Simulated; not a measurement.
How the vibrations of InPt3 change with volume

Method: DFT PBEsol, scalar-relativistic, plane waves, PAW. Settings: 420 eV plane-wave cutoff, Γ-centred 10×10×10 mesh, Fermi-Dirac smearing of 0.15 eV. No spin polarisation. Phonons by linear response, acoustic sum rule imposed.

The cell, relaxed at this level:
```cif
data_structure
_symmetry_space_group_name_H-M 'Pm-3m'
_symmetry_Int_Tables_number 221
_cell_length_a 3.9950
_cell_length_b 3.9950
_cell_length_c 3.9950
_cell_angle_alpha 90.000
_cell_angle_beta 90.000
_cell_angle_gamma 90.000
_cell_volume 63.76
loop_
_atom_site_label
_atom_site_type_symbol
_atom_site_symmetry_multiplicity
_atom_site_Wyckoff_symbol
_atom_site_fract_x
_atom_site_fract_y
_atom_site_fract_z
_atom_site_occupancy
In1 In 1 a 0.00000 0.00000 0.00000 1
Pt1 Pt 3 c 0.50000 0.50000 0.00000 1
```

In a metal, frequencies depend on the k mesh and the smearing, soft modes most. Spin–orbit coupling is left out, which can shift energies with elements as heavy as these.

Cells at 0.98 and 1.02 times the equilibrium volume were relaxed in shape and atoms as far as symmetry leaves them free; γ = −d ln ν / d ln V, modes matched by rank.

Task: Give the optical frequencies at Γ (cm⁻¹) at the three volumes and the mode Grüneisen parameters.

Result:
| 0.98 V | V | 1.02 V | γ | degeneracy |
| --- | --- | --- | --- | --- |
| 110 | 103 | 97 | 3.09 | 3 |
| 123 | 116 | 109 | 2.99 | 3 |
| 196 | 186 | 176 | 2.67 | 3 |

Task: What pressures hold the two strained cells, and what bulk modulus follows?

Result: 4.82 GPa at 0.98 V and -4.25 GPa at 1.02 V, so B = −dP/d ln V ≈ 227 GPa.

Wall-clock times, where recorded: PBEsol single point (2 runs, 4 atoms), 8.3 to 11 s each; PBEsol cell relaxation (4 atoms), 37 s; PBEsol phonon run (3 runs), 4.3 to 4.6 min each. They ran on one thread of Arm Neoverse V1. Launch command: `dft run input.yaml --threads 1 --pin off --max-ram 3072MiB --backend cpu --events-out ev --progress --plain --runs-dir out`. This isn't a like-for-like benchmark. The hosts were shared with other jobs. The program was a development build.
